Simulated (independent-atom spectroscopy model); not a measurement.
X-ray reflectivity of La / WS₂ / Sc / La₂O₃ / GaAs

Model calculation of the specular X-ray reflectivity by Parratt recursion with Névot-Croce roughness and Henke factors; no beam divergence or background; θ is the grazing angle of incidence, not 2θ. Photon energy 17479.3 eV; layers from the top.

| layer | density (g/cm³) | thickness (nm) | roughness of its top (nm) |
| --- | --- | --- | --- |
| La | 5.78 | 2.57 | 0.74 |
| WS₂ | 6.63 | 35 | 0.41 |
| Sc | 2.76 | 7.93 | 0.81 |
| La₂O₃ | 6.23 | 19.6 | 0.57 |
| GaAs | 5.32 | substrate | 0.73 |

(θ (°), log₁₀ R): (0.060, -0.02), (0.070, -0.02), (0.080, -0.03), (0.090, -0.03), (0.100, -0.04), (0.110, -0.05), (0.120, -0.06), (0.130, -0.07), (0.140, -0.10), (0.150, -0.15), (0.160, -0.34), (0.170, -0.77), (0.180, -0.74), (0.190, -1.63), (0.200, -1.16), (0.210, -1.17), (0.220, -2.08), (0.230, -1.82), (0.240, -1.70), (0.250, -1.92), (0.260, -2.31), (0.270, -2.34), (0.280, -2.35), (0.290, -2.54), (0.300, -2.33), (0.310, -2.47), (0.320, -3.58), (0.330, -2.86), (0.340, -2.49), (0.350, -2.60), (0.360, -3.25), (0.370, -3.77), (0.380, -2.75), (0.390, -2.64), (0.400, -3.07), (0.410, -4.27), (0.420, -3.24), (0.430, -3.04), (0.440, -3.24), (0.450, -4.08)

The reflectivity stays below one half from 0.16° on. Away from its ends the grid shows 7 minima deeper than 0.02 in log₁₀ R, and log₁₀ R is -4.1 at 0.45°. Above the critical angle this step would barely resolve the fastest fringes.
